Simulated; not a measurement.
ZnCu (CsCl type, Pm-3m) at seven volumes, plane-wave PAW PBEsol, scaled uniformly. One row is withheld.

| V (Å³/atom) | P (GPa) |
|---|---|
| 11.184 | 16.41 |
| 11.553 | 9.94 |
| 11.921 | 4.52 |
| 12.290 | 0.00 |
| 12.659 | ? |
| 13.028 | -6.94 |
| 13.396 | -9.57 |

Q: Fit the shown pressures and predict the withheld one.

A: Third-order Birch–Murnaghan: P = (3/2)B₀(x^(7/2) − x^(5/2))[1 + (3/4)(B′ − 4)(x − 1)] with x = (V₀/V)^(2/3). Least squares on the six rows gives V₀ = 12.290 Å³/atom, B₀ = 137.6 GPa, B′ = 4.97. At V = 12.659, x = 0.9805 and P = -3.78 GPa. The run itself gave -3.78 GPa.

The cell was relaxed with PBEsol under the symmetry of its start. The run is not spin-polarised.

Potentials: the earlier of the program's two PAW sets. The files were generated under PBE; for other functionals the program regenerates the frozen cores, and for LDA and PBEsol the local potential too.
